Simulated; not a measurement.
KNbO₃:
```
KNbO3
1.0
    2.86843     1.65609     2.35474
   -2.86843     1.65609     2.35474
    0.00000    -3.31218     2.35474
K Nb O
1 1 3
Direct
  0.98756   0.98756   0.98756
  0.50090   0.50090   0.50090
  0.96460   0.47021   0.47021
  0.47021   0.96460   0.47021
  0.47021   0.47021   0.96460
```

Relaxed with PBE.

Question: Give the Bader charges and basin volumes of the independent atoms, plane-wave PAW PBE.

Answer: 

| atom | Bader charge (e) | Bader volume (Å³) |
|---|---|---|
| K1 | +0.83 | 16.3 |
| Nb2 | +2.70 | 9.7 |
| O3 | -1.18 | 13.7 |

Space group R3m. This is a known low-temperature phase of the composition, computed here at zero pressure and temperature. Symmetry was held in the PBE relaxation; whether a distortion lowers the energy is not shown. No spin polarisation was allowed.

Potentials: the later of the program's two PAW sets.
